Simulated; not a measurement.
# PaCl₂ (fluorite structure)

Level of theory: DFT, PBE, scalar-relativistic, collinear spin; plane waves to 420 eV with PAW datasets, Γ-centred 10×10×10 mesh, 0.05 eV Gaussian smearing; PAW files: the program's generated set soft_2.

```
CELL_PARAMETERS angstrom
0.00000 3.36727 3.36727
3.36727 0.00000 3.36727
3.36727 3.36727 0.00000
ATOMIC_POSITIONS crystal
Pa 0.00000 0.00000 0.00000
Cl 0.25000 0.25000 0.25000
Cl 0.75000 0.75000 0.75000
```

This is a trial structure made by placing the elements on a prototype's sites, so it needn't be the stable form.

Magnetic state: ferromagnetic, site spin moments Pa 1.88; Cl 0.07 μB.

The cell above was scaled in volume, its shape and atoms being fixed by the lattice's symmetry. Energies are counted from the cell above.

Cell and atoms are those of this level's equilibrium.

| V (Å³/atom) | ΔE (meV/atom) | P (GPa) | largest moment (μB) |
| --- | --- | --- | --- |
| 24.05 | 13.2 | 3.2 | 1.80 |
| 24.44 | 6.7 | 2.2 | 1.82 |
| 24.94 | ? | ? | ? |
| 25.45 | 0.0 | 0.0 | 1.88 |
| 25.96 | 1.5 | -0.9 | 1.91 |
| 26.47 | 5.7 | -1.8 | 1.93 |
| 27.23 | 16.8 | -2.9 | 1.97 |
| 28.00 | 32.7 | -3.8 | 2.00 |

Task: Fill in the withheld row.

Result: ΔE (meV/atom): 1.6, P (GPa): 1.0, largest moment (μB): 1.85.

Task: What do the points give for the equilibrium volume, the bulk modulus and its pressure derivative (third-order Birch–Murnaghan)?

Result: V0 = 25.46 Å³/atom, B0 = 49 GPa, B0′ isn't fixed: the energies give 4.5, and a fit of the pressures differs by over 0.35.

B0·V0 = 49.3 GPa × 25.46 Å³ = 7.83 eV/atom sets the scale: near the minimum ΔE ≈ ½ B0 V0 x², with x = V/V0 − 1, and a pressure of 0.5 GPa squeezes the volume by about 1 %. At the ends of the curve: x = −5.5 % predicts 11.9 meV/atom and the run gives 13.2; x = +10.0 % predicts 39.0 meV/atom and the run gives 32.7. The curve is steeper than the parabola on the compressed side and flatter on the expanded side: the bulk modulus rises with pressure.

The moment grows with the volume: wider spacing narrows the bands, and exchange then polarises them more fully.

 Scalar-relativistic only: spin–orbit splittings of the heavy atoms' levels are missing. The run wasn't fully tested for a lower electronic state. Site moments are of spin, integrated over atomic spheres. Only parallel moments were tried, so the real magnetic order may be another. The run is a metal.

Run times: 8 of the runs behind this (inputs of 3 atoms) took 23 s to 2.6 min of wall time each (median 2.2 min), on 2 threads (processor not recorded). The program was a development build.
